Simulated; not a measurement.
```
CELL_PARAMETERS angstrom
      5.89955     0.00000     0.00000
     -2.94978     5.10916     0.00000
      0.00000     0.00000     1.50558
ATOMIC_POSITIONS crystal
  O  0.00000 0.00000 0.00000
  O  0.33333 0.66667 0.50000
  O  0.66667 0.33333 0.50000
```

Q: Convert this structure to an XYZ file.

A: 
```xyz
3
Lattice="5.8996 0.0000 0.0000 -2.9498 5.1092 0.0000 0.0000 0.0000 1.5056" Properties=species:S:1:pos:R:3 pbc="T T T"
O      0.0000     0.0000     0.0000
O      0.0000     3.4061     0.7528
O      2.9498     1.7031     0.7528
```

Cell and atoms are relaxed ones (PBE+D3(BJ), spin-polarised, without moments). This is a model phase: the elements were set into a structure type, and it need not exist. (spglib and pymatgen; tolerance 0.01 Å.)
